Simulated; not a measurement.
TiO₂:
```
CELL_PARAMETERS angstrom
      4.53823     0.00000     0.00000
      0.00000     5.49468     0.00000
      0.00000     0.00000     4.87967
ATOMIC_POSITIONS crystal
  Ti 0.50000 0.67513 0.75000
  Ti 0.50000 0.32487 0.25000
  Ti 0.00000 0.82487 0.25000
  Ti 0.00000 0.17513 0.75000
  O  0.72841 0.61820 0.08123
  O  0.27159 0.38180 0.91877
  O  0.77159 0.88180 0.58123
  O  0.22841 0.11820 0.41877
  O  0.22841 0.88180 0.91877
  O  0.77159 0.11820 0.08123
  O  0.27159 0.61820 0.41877
  O  0.72841 0.38180 0.58123
```

Relaxed with PBEsol.

Task: Decompose the optical modes at the zone centre into irreducible representations, and say which are infrared and Raman allowed.

Result: Point group mmm: Γ_opt = 4Ag + 4Au + 5B1g + 4B1u + 4B2g + 3B2u + 5B3g + 4B3u. Infrared: B1u, B2u, B3u. Raman: Ag, B1g, B2g, B3g.

Task: Assign frequencies (DFPT, the unnamed program at the PBEsol level (PAW); without the LO–TO term).

Result: B3g 145, Ag 167, B1g 170, B1u 192, B3u 198, B3g 220, B1u 247, B3u 285, B1g 288, B2u 296, Ag 305, Au 306, B1g 318, B2g 340, Au 346, B3u 351, B3g 382, B2g 407, B1u 417, B2u 420, Ag 422, B1g 432, B3g 446, B3u 473, B2g 511, Au 512, Ag 531, B1u 545, B1g 561, B3g 612, Au 621, B2u 696, B2g 807 cm⁻¹.

Subscripts of B labels follow the axes of the standard setting.

Space group Pbcn. This is a known high-pressure phase of the composition, computed here at zero pressure and temperature. The PBEsol relaxation kept the symmetry of its start; its stability against distortions is not shown here. The run is not spin-polarised.

Potentials: the earlier of the program's two PAW sets. The files were generated under PBE; for other functionals the program regenerates the frozen cores, and for LDA and PBEsol the local potential too.
